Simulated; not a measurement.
The cell whose phonons are given is a generated cell of Ir: the first start was made by placing the elements on the sites of a structure type, and the end was not matched to a known phase here, so it may be hypothetical. Known forms of Ir include space group No. 225.

Phonons of a relaxed structure of Ir by density-functional perturbation theory (low response-accuracy setting, no LO–TO term) at Γ and zone-boundary points with q components 0 or ½ of the primitive reciprocal vectors. Calculation: PBEsol (plane waves to 420 eV, PAW, scalar-relativistic). Γ-centred k-mesh 16×16×14, Fermi–Dirac smearing 0.05 eV. The values are rounded to 5 cm⁻¹; in metals and narrow-gap cells they move by 10 % and more with mesh and smearing.

```
CELL_PARAMETERS angstrom
      2.62916     0.00000     0.00000
     -1.31458     2.27692     0.00000
      0.00000     0.00000     2.56599
ATOMIC_POSITIONS crystal
  Ir 0.00000 0.00000 0.00000
```

Space group P6/mmm (No. 191), AFLOW prototype A_hP1_191_a (A_f, as in Sn).

Q: Is this structure dynamically stable at those wavevectors?

A: It is dynamically unstable: imaginary modes at M (½, 0, 0) (25i cm⁻¹), A (0, 0, ½) (70i cm⁻¹).

Q: Give the phonon wavenumbers.

A: 
```tsv
q	wavenumbers (cm⁻¹; i marks imaginary)
Γ	0 (×3)
M (½, 0, 0)	25i, 90, 160
A (0, 0, ½)	70i (×2), 105
L (½, 0, ½)	100, 115, 155
```

Q: The atoms are displaced along the most unstable mode at A (0, 0, ½) (one member of a degenerate set) (largest move 0.15 Å) and cell and atoms are relaxed. What results?

A: The pattern moves Ir by 1.00 (largest amplitude of each element, relative to the largest of all) and lowers the symmetry to Cmcm (No. 63) in a cell of 2 atoms. On relaxation it does not go back: it reaches P6₃/mmc (No. 194), hcp (Mg type), 0.56 eV/atom below the parent; volume -8.1 %.

Ir is taken in the hexagonal space group P6₃/mmc (No. 194), the hcp (Mg type) structure, Pearson symbol hP2. Cell: a = b = 2.7192 Å, c = 4.4080 Å, α = β = 90.00°, γ = 120.00°. Ir on 2d is coordinated by 12 Ir at 2.706–2.719 Å (anticuboctahedral). (Neighbours: up to the widest gap in distance over summed covalent radii, below 1.35, at either atom.)

No spin polarisation in the result.
